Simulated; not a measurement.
Al$_{3}$SiCN$_{3}$:
```cif
data_CAl3N3Si
_chemical_formula_sum 'Al3 N3 Si1 C1'
_space_group_name_H-M_alt 'P3m1'
_space_group_IT_number 156
_space_group_name_Hall 'P 3 -2"'
_cell_length_a 3.14319
_cell_length_b 3.14319
_cell_length_c 10.05860
_cell_angle_alpha 90.000
_cell_angle_beta 90.000
_cell_angle_gamma 120.000
loop_
_atom_site_label
_atom_site_type_symbol
_atom_site_symmetry_multiplicity
_atom_site_Wyckoff_symbol
_atom_site_fract_x
_atom_site_fract_y
_atom_site_fract_z
_atom_site_occupancy
Al1 Al 1 c 0.66667 0.33333 0.99906 1
N1 N 1 c 0.66667 0.33333 0.19460 1
Al2 Al 1 a 0.00000 0.00000 0.24532 1
N2 N 1 a 0.00000 0.00000 0.44039 1
Al3 Al 1 c 0.66667 0.33333 0.49072 1
N3 N 1 c 0.66667 0.33333 0.68763 1
Si1 Si 1 a 0.00000 0.00000 0.76220 1
C1 C 1 a 0.00000 0.00000 0.93458 1
```

Relaxed at zero pressure with plane-wave PAW PBE.

**Question.** The volume is raised by 9 % and shape and atoms relax at that volume. What pressure results, and how do the axes share the change?

**Answer.** -13.3 GPa; a 2.7 %, b 2.7 %, c 3.3 %; the energy rises by 43 meV/atom.

**Question.** The gap sampled on the k-mesh is 0.35 eV before. And after?

**Answer.** 0.00 eV: the bands overlap in PBE. The run still used fixed occupations, as for an insulator, so the pressure, energy and structure at this volume are not those of a properly filled metallic state.

**Question.** Give the new structure.

**Answer.** 
Space group P3m1 (No. 156); a = 3.229 Å, b = 3.229 Å, c = 10.391 Å, α = 90.00°, β = 90.00°, γ = 120.00°

```
atom  site  symmetry       x       y       z
----  ----  --------  ------  ------  ------
Al      1c       3m.  0.6667  0.3333  0.9976
N       1c       3m.  0.6667  0.3333  0.1935
Al      1a       3m.  0.0000  0.0000  0.2453
N       1a       3m.  0.0000  0.0000  0.4403
Al      1c       3m.  0.6667  0.3333  0.4916
N       1c       3m.  0.6667  0.3333  0.6887
Si      1a       3m.  0.0000  0.0000  0.7638
C       1a       3m.  0.0000  0.0000  0.9337
```

The phase is kept; no other phase was compared at this pressure.

The start of the workflow was typed in or built on a structure type; neither database checked (COD, Materials Project) lists it. Its standing as an ambient phase is unchecked. The PBE relaxation kept the symmetry of its start; whether a distortion lowers the energy is not shown.

Potentials: the earlier of the program's two PAW sets.
